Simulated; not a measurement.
A run. Input:

Input:
```yaml
crystal:
  lattice:
    - [4.9190522637, 0.0, 0.0]
    - [0.0, 6.3140578695, 0.0]
    - [-2.3433056223, 0.0, 7.5601380056]
  atoms:
    - { symbol: Cs, position: [0.2593471612, 0.2179660048, 0.735512452] }
    - { symbol: Cs, position: [0.7406528388, 0.7179660048, 0.264487548] }
    - { symbol: H, position: [0.0420313667, 0.9840022768, 0.0285736919] }
    - { symbol: H, position: [0.9579686333, 0.4840022768, 0.9714263081] }
    - { symbol: H, position: [0.6776486153, 0.2246791002, 0.3541175953] }
    - { symbol: H, position: [0.3223513847, 0.7246791002, 0.6458824047] }
    - { symbol: P, position: [0.2100830972, 0.2308040643, 0.237883334] }
    - { symbol: P, position: [0.7899169028, 0.7308040643, 0.762116666] }
    - { symbol: O, position: [0.218364198, 0.0187262927, 0.1326045766] }
    - { symbol: O, position: [0.781635802, 0.5187262927, 0.8673954234] }
    - { symbol: O, position: [0.2084131786, 0.4209432135, 0.1207950363] }
    - { symbol: O, position: [0.7915868214, 0.9209432135, 0.8792049637] }
    - { symbol: O, position: [0.0236039907, 0.7245665703, 0.6755949273] }
    - { symbol: O, position: [0.9763960093, 0.2245665703, 0.3244050727] }
    - { symbol: O, position: [0.5003369258, 0.2218224774, 0.3919097083] }
    - { symbol: O, position: [0.4996630742, 0.7218224774, 0.6080902917] }
kpoints:
  mp_grid: { grid: [6, 5, 4] }
hamiltonian:
  xc: r2scan
  pseudopotentials: { kind: paw }
scf:
  occupations: { method: gaussian, width: 0.01 }
relax:
  f_tol: 0.002
  max_steps: 60
  cell: { stress_tol: 0.015 }
output: { eigenvalues: true }
```

Output (shortened):

```
Pseudopotential: Cs, paw, valence charge 9
Pseudopotential: H, paw, valence charge 1
Pseudopotential: P, paw, valence charge 5
Pseudopotential: O, paw, valence charge 6
Functional definition: r2SCAN
Crystal: 16 atoms, lattice volume = 234.812 Å³
Basis set: ecut = 500 eV, 5969 PW (Γ), exchange–correlation on 144×192×240 points (64 copies of the dense FFT grid, shifted against one another)
Bands: 56, of which v1, the nominal top of the filled ones, is band 40 counted from 1 (39 counted from 0)
Symmetry: 2 space group operations
Space group: P21 (ITA 4), of the structure as read, at distance tolerance 6.2e-5 Å
k-points: 42 of 120 (time reversal used)
SCF 1 converged in 8 iterations: F = -17513.240791 eV  dr2 = 2.45e-8
relax step   1: F+E_penalty+E_count = -17513.24079086 eV  Δ(F+E_penalty+E_count) = +0.000e0 eV  max|allowed force component| = 1.591e-2 eV/Å  Δτ_max = 0.0000 Å  P = +0.000 GPa  Ω = 234.812 Å³  (8 SCF iters, dr2 threshold 1.00e-7 eV, accepted)
Crystal: 16 atoms, lattice volume = 234.797 Å³
Basis set: ecut = 500 eV, 5973 PW (Γ), exchange–correlation on 144×192×240 points (64 copies of the dense FFT grid, shifted against one another)
SCF 2 converged in 6 iterations: F = -17513.240805 eV  dr2 = 8.69e-9
relax step   2: F+E_penalty+E_count = -17513.24080520 eV  Δ(F+E_penalty+E_count) = -1.433e-5 eV  max|allowed force component| = 9.312e-3 eV/Å  Δτ_max = 0.0066 Å  P = -0.002 GPa  Ω = 234.797 Å³  energy of the carried Pulay correction = +5.535e-6 eV  (6 SCF …
Crystal: 16 atoms, lattice volume = 234.787 Å³
SCF 3 converged in 6 iterations: F = -17513.240836 eV  dr2 = 1.51e-9
relax step   3: F+E_penalty+E_count = -17513.24083614 eV  Δ(F+E_penalty+E_count) = -3.094e-5 eV  max|allowed force component| = 4.698e-3 eV/Å  Δτ_max = 0.0028 Å  P =  0.000 GPa  Ω = 234.787 Å³  energy of the carried Pulay correction = +9.326e-6 eV  (6 SCF …
Crystal: 16 atoms, lattice volume = 234.752 Å³
SCF 4 converged in 6 iterations: F = -17513.240854 eV  dr2 = 9.44e-10
relax step   4: F+E_penalty+E_count = -17513.24085414 eV  Δ(F+E_penalty+E_count) = -1.799e-5 eV  max|allowed force component| = 3.141e-3 eV/Å  Δτ_max = 0.0008 Å  P = -0.001 GPa  Ω = 234.752 Å³  energy of the carried Pulay correction = +2.254e-5 eV  (6 SCF …
Crystal: 16 atoms, lattice volume = 234.723 Å³
SCF 5 converged in 7 iterations: F = -17513.240873 eV  dr2 = 3.50e-10
relax step   5: F+E_penalty+E_count = -17513.24087312 eV  Δ(F+E_penalty+E_count) = -1.898e-5 eV  max|allowed force component| = 1.149e-3 eV/Å  Δτ_max = 0.0018 Å  P = -0.001 GPa  Ω = 234.723 Å³  energy of the carried Pulay correction = +3.334e-5 eV  (7 SCF …
Crystal: 16 atoms, lattice volume = 234.723 Å³
SCF 6 converged in 5 iterations: F = -17513.240840 eV  dr2 = 8.78e-12
relax step   6: F+E_penalty+E_count = -17513.24083963 eV  Δ(F+E_penalty+E_count) = +3.349e-5 eV  max|allowed force component| = 1.140e-3 eV/Å  Δτ_max = 0.0000 Å  P =  0.000 GPa  Ω = 234.723 Å³  stress off target by 5.07e-3 GPa  SCF on the basis re-selected at …
SCF converged after 5 iterations
Stability not checked: this state was not tested for a lower state beside it, because too few of the mixer's solves of this state at the end of the SCF gave a …
Free energy (F): -17513.240840 eV
Harris-Foulkes:  -17513.240840 eV  (|F-HF|=0.00e0)
Internal energy: -17513.240840 eV  (E = F + TS)
E sigma→0 (E₀):  -17513.240840 eV
Fermi energy:    4.930404 eV
--- Per-component energies (eV) ---
  E_band       = -464.201694
  E_kinetic    = 1926.126219
  E_local      = -5029.414819  (includes V_loc(G=0)·N_el)
  E_nonlocal   = 504.463253
  E_hartree    = 1865.555264
  E_xc         = -1072.684376
  E_vxc        = -1319.283408  (∫ρ·V_xc dr)
  E_paw        = -12624.145897  (= ΣΔE_a)
  E_vpaw       = -358.992084  (= ΣTr[D̂ρ^β])
  E_aug_tail   = 0.006865  (compensation charges beyond the density's cutoff)
  E_vtau       = 81.781617  (kinetic-family band-sum trace: ∫τ·v_τ [+ j·A + Jᵃ·Aᵃ] dr)
  E_ewald      = -3082.809896
  E_core_change = -0.337453  (= ΣΔE_core)
  E_smearing   =  0.000000  (= −TS)
  E_closure    = 0.000000  (closes the sum)
  Σ components = -17513.240840   (vs F -17513.240840, Δ=0.00e0)
--- Forces (eV/Å), atoms counted from 1 ---
  atom   1  Cs    -0.00010844     0.00009797    -0.00026657
  atom   2  Cs     0.00010844     0.00009797     0.00026657
  atom   3  H     -0.00018489     0.00003843     0.00009347
  atom   4  H      0.00018489     0.00003843    -0.00009347
  atom   5  H     -0.00021873     0.00021126    -0.00028418
  atom   6  H      0.00021873     0.00021126     0.00028418
  atom   7  P     -0.00042082     0.00084593    -0.00042903
  atom   8  P      0.00042082     0.00084593     0.00042903
  atom   9  O      0.00068367    -0.00002669     0.00041017
  atom  10  O     -0.00068367    -0.00002669    -0.00041017
  atom  11  O     -0.00004015    -0.00051533     0.00088427
  atom  12  O      0.00004015    -0.00051533    -0.00088427
  atom  13  O     -0.00062800    -0.00080820     0.00114033
  atom  14  O      0.00062800    -0.00080820    -0.00114033
  atom  15  O     -0.00042956     0.00012659     0.00005117
  atom  16  O      0.00042956     0.00012659    -0.00005117
  max |Σ_I F_I| component: 6.00e-5 eV/Å
--- Stress (GPa, compression-positive) ---
       -0.004095       0.000000      -0.002126
        0.000000       0.003113       0.000000
       -0.002126       0.000000      -0.000427
  P = ⅓ Tr σ = -0.0005 GPa (-0.005 kbar)
--- Band table (eV; the first three rows and the last of 42) ---
  k-point 0: bands = ["-19.7341", "-19.5271", "-17.9204", "-17.8524", "-17.2242", "-17.2063", "-16.9675", "-16.6404", "-16.2654", "-16.2626", "-7.7375", "-7.2569", "-5.6120", "-5.5506", "-4.1028", "-3.8880", "-3.8872", "-3.8305", "-3.7647", "-3.7548", …
  k-point 1: bands = ["-19.7211", "-19.5407", "-17.9252", "-17.8546", "-17.2222", "-17.1985", "-16.9708", "-16.6440", "-16.2656", "-16.2557", "-7.7467", "-7.2467", "-5.6490", "-5.5319", "-4.0543", "-3.9303", "-3.8900", "-3.8223", "-3.7823", "-3.7122", …
  k-point 2: bands = ["-19.7058", "-19.5566", "-17.9297", "-17.8569", "-17.2217", "-17.1893", "-16.9742", "-16.6475", "-16.2635", "-16.2511", "-7.7555", "-7.2366", "-5.6787", "-5.5199", "-3.9985", "-3.9745", "-3.8655", "-3.8647", "-3.7731", "-3.6428", …
  k-point 41: bands = ["-19.5076", "-19.4416", "-17.9268", "-17.9011", "-17.2608", "-17.2177", "-17.1024", "-17.0176", "-16.2857", "-16.2759", "-6.8156", "-6.5588", "-5.2857", "-5.2353", "-4.2307", "-4.0067", "-3.9583", "-3.8923", "-3.7271", "-3.7269", …
--- Relaxed structure (5 steps of the walk, 5 accepted, 1 SCFs on fresh bases) ---
  F+E_penalty+E_count = -17513.24083963 eV   max|allowed force component| = 1.140e-3 eV/Å   (the final SCF, on the basis selected at the relaxed cell)
  cell:  # Å, volume = 234.7229 Å³
    - [4.918767753264718, 0.0, -0.0011156815084441588]
    - [0.0, 6.310683521080833, 0.0]
    - [-2.344884790573705, 0.0, 7.562289274271879]
  atoms:
    - { symbol: Cs, position: [0.25866844193629035, 0.2179963086075499, 0.7351481636684395] }
    - { symbol: Cs, position: [0.7413315580637094, 0.7179963086075497, 0.26485183633156023] }
    - { symbol: H, position: [0.04207439323949555, 0.9841079428144573, 0.02844282854288606] }
    - { symbol: H, position: [0.9579256067605043, 0.4841079428144576, 0.9715571714571134] }
    - { symbol: H, position: [0.6775585391040391, 0.22454369711286987, 0.35427010406589243] }
    - { symbol: H, position: [0.3224414608959609, 0.7245436971128699, 0.6457298959341073] }
    - { symbol: P, position: [0.21004410904466037, 0.2308123737431467, 0.23799725297035557] }
    - { symbol: P, position: [0.7899558909553395, 0.7308123737431464, 0.7620027470296442] }
    - { symbol: O, position: [0.2183525539167871, 0.01879571647213784, 0.13252953340070245] }
    - { symbol: O, position: [0.7816474460832128, 0.5187957164721378, 0.8674704665992972] }
    - { symbol: O, position: [0.20835802296641603, 0.4212770582277009, 0.12116431964924858] }
    - { symbol: O, position: [0.7916419770335837, 0.9212770582277008, 0.8788356803507512] }
    - { symbol: O, position: [0.023861595096712207, 0.7243157301715218, 0.6757103047772584] }
    - { symbol: O, position: [0.9761384049032878, 0.22431573017152195, 0.3242896952227414] }
    - { symbol: O, position: [0.5002951356284795, 0.22166117285061504, 0.39206660822364703] }
    - { symbol: O, position: [0.49970486437152045, 0.7216611728506149, 0.6079333917763527] }
```

Cost: roughly 10 core-minutes on shared cores.

Space group P2_1. The workflow started from a Materials Project entry (that database holds measured and hypothetical structures alike); the Crystallography Open Database files this formula in space group No. 4, but the cells were not matched. Whether it is the stable phase at ambient conditions was not checked. Symmetry was held in the r²SCAN relaxation; whether a distortion lowers the energy is not shown. Spin–orbit coupling is left out wherever it is not named.

Potentials: the later of the program's two PAW sets.

The program is a plane-wave DFT code.
